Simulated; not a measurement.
YN:
```xyz
2
Lattice="0.0000 2.4281 2.4281 2.4281 0.0000 2.4281 2.4281 2.4281 0.0000" Properties=species:S:1:pos:R:3 pbc="T T T"
N      0.0000     0.0000     0.0000
Y      2.4281     2.4281     2.4281
```

Relaxed with PBEsol. Special points in fractions of this cell's reciprocal vectors: Γ (0.000, 0.000, 0.000); X (0.500, 0.000, 0.500); U (0.625, 0.250, 0.625); K (0.375, 0.375, 0.750); L (0.500, 0.500, 0.500); W (0.500, 0.250, 0.750).

Question: List the band energies nearest the valence-band maximum at these points for DFT-PBEsol with PAW potentials.

Answer: In eV from the valence-band maximum; about four levels below and three above (degenerate sets whole), none deeper than 8.9 eV; points with the same levels are listed once.

```json
[
 {"k": "Γ", "below": "0.00 0.00 0.00", "above": "3.13 3.13 3.13"},
 {"k": "X", "below": "-1.47 -0.37 -0.37", "above": "0.07 7.00 7.44"},
 {"k": "U", "below": "-2.24 -1.58 -1.34", "above": "2.42 6.35 7.19"},
 {"k": "L", "below": "-4.18 -2.32 -2.32", "above": "5.79 6.50 6.50"},
 {"k": "W", "below": "-2.21 -1.55 -1.55", "above": "4.02 4.02 7.51"}
]
```

Space group Fm-3m (rock salt). The PBEsol relaxation kept the symmetry of its start. The run is not spin-polarised. Scalar-relativistic: spin–orbit coupling is off unless named, which matters more the heavier the elements.

Potentials: the later of the program's two PAW sets.
